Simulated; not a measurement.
Q: Cl (molecular I2 type, Cmce) is relaxed with the unnamed program at the PBEsol level (PAW). What lattice parameters of the conventional cell result?

A: a = 6.940 Å, b = 3.879 Å, c = 8.006 Å.

Q: Give the free coordinates with the occupied sites.

A: In one choice of origin and axes:

```tsv
atom	site	symmetry	x	y	z
Cl	8f	m..	0.0000	0.1265	0.1112
```

Q: Is it a metal or does it have a gap at this level?

A: A gap of 2.02 eV, direct.

The PBEsol relaxation kept the symmetry of its start. The substance is a gas or liquid at ambient conditions; this is its low-temperature solid. A crystal of weakly bound units computed without a dispersion correction: the cell and the soft elastic constants depend strongly on that.

Potentials: the earlier of the program's two PAW sets. The files were generated under PBE; for other functionals the program regenerates the frozen cores, and for LDA and PBEsol the local potential too.
